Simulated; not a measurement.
Given:

MoN:
```xyz
2
Lattice="0.0000 2.1675 2.1675 2.1675 0.0000 2.1675 2.1675 2.1675 0.0000" Properties=species:S:1:pos:R:3 pbc="T T T"
N      0.0000     0.0000     0.0000
Mo     2.1675     2.1675     2.1675
```

This is the PBE-relaxed structure.

Task: All from DFT-PBE with PAW potentials, unless another level is named. Estimate the electronic character.

Result: metallic (no gap).

Task: What about the density of states at the Fermi level?

Result: 0.90 states/eV per atom (mean over ±0.08 eV).

Task: Predict the formation energy from the elements (no fitted shifts).

Result: -0.002 eV/atom.

Task: Next, the gap with spin–orbit coupling?

Result: none (metallic).

Space group Fm-3m (rock salt). The start of the workflow was typed in or built on a structure type; the Crystallography Open Database copy checked does not list it. COD files the formula under space group No. 186, so this cell is another polymorph or a model. Whether it is the stable phase at ambient conditions was not checked. The PBE relaxation kept the symmetry of its start; whether a distortion lowers the energy is not shown. The workflow began spin-polarised and lost its moments. The references are the lowest solids computed at this level, not always the standard phases (solids in place of the gases). Spin–orbit coupling is left out wherever it is not named.

Potentials: the later of the program's two PAW sets.
